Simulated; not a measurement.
# CmPb₃ (AuCu3-type structure)

The computed numbers are results of PBEsol, scalar-relativistic (collinear spin) in a plane-wave PAW code at 420 eV, 6×6×6 k-mesh, Gaussian smearing of 0.05 eV; PAW files: the program's generated set soft_2.

```
Cm Pb
1.0
     4.80832    0.00000    0.00000
     0.00000    4.80832    0.00000
     0.00000    0.00000    4.80832
Cm Pb
1 3
Direct
  0.00000 0.00000 0.00000
  0.00000 0.50000 0.50000
  0.50000 0.50000 0.00000
  0.50000 0.00000 0.50000
```

The start was a prototype's sites filled with these elements, not a measured cell.

Magnetic state: ferromagnetic, site spin moments Cm 6.68 μB.

**Question.** Which orbitals carry the states at the Fermi level, and how many states are there?

**Answer.** Within 0.1 eV of it: Pb 6p 42 %, Cm 5f 31 %, Cm 6d 18 % (shares among the projected shells; no valence p shell of Cm is among them). The density of states at the Fermi level is about 3.4 states/eV per cell, averaged over 0.3 eV.

Density of states (tetrahedra, averaged over 0.4 eV; states/eV per cell of 4 atoms; energy in eV from the Fermi level):

```json
{"E (eV)": "-7.65", "DOS": "1.5"}
{"E (eV)": "-7.25", "DOS": "1.3"}
{"E (eV)": "-6.85", "DOS": "0.9"}
{"E (eV)": "-6.45", "DOS": "0.0"}
{"E (eV)": "-6.05", "DOS": "0.0"}
{"E (eV)": "-5.65", "DOS": "0.0"}
{"E (eV)": "-5.25", "DOS": "0.0"}
{"E (eV)": "-4.85", "DOS": "0.0"}
{"E (eV)": "-4.45", "DOS": "0.3"}
{"E (eV)": "-4.05", "DOS": "1.5"}
{"E (eV)": "-3.65", "DOS": "1.7"}
{"E (eV)": "-3.25", "DOS": "6.3"}
{"E (eV)": "-2.85", "DOS": "13.4"}
{"E (eV)": "-2.45", "DOS": "3.3"}
{"E (eV)": "-2.05", "DOS": "3.0"}
{"E (eV)": "-1.65", "DOS": "3.2"}
{"E (eV)": "-1.25", "DOS": "2.1"}
{"E (eV)": "-0.85", "DOS": "2.3"}
{"E (eV)": "-0.45", "DOS": "1.1"}
{"E (eV)": "-0.05", "DOS": "3.2"}
{"E (eV)": "0.35", "DOS": "4.5"}
{"E (eV)": "0.75", "DOS": "13.1"}
{"E (eV)": "1.15", "DOS": "3.9"}
{"E (eV)": "1.55", "DOS": "2.7"}
{"E (eV)": "1.95", "DOS": "3.4"}
{"E (eV)": "2.35", "DOS": "3.3"}
{"E (eV)": "2.75", "DOS": "3.7"}
{"E (eV)": "3.15", "DOS": "3.3"}
{"E (eV)": "3.55", "DOS": "4.4"}
{"E (eV)": "3.95", "DOS": "3.1"}
{"E (eV)": "4.35", "DOS": "3.3"}
{"E (eV)": "4.75", "DOS": "3.3"}
{"E (eV)": "5.15", "DOS": "2.7"}
{"E (eV)": "5.55", "DOS": "2.1"}
{"E (eV)": "5.95", "DOS": "1.9"}
```

Without a U the 5f levels of Cm lie too near the Fermi level, so their share of the states there, and what hangs on it, is overstated. Scalar-relativistic only: spin–orbit splittings of the heavy atoms' levels are missing. The run wasn't fully tested for a lower electronic state. Site moments are of spin, integrated over atomic spheres. Only parallel moments were tried, so the real magnetic order may be another.

The run behind this (4 atoms in its input, 2 SCF iterations) took 18 s of wall time on 4 threads (processor not recorded). The program was a development build.
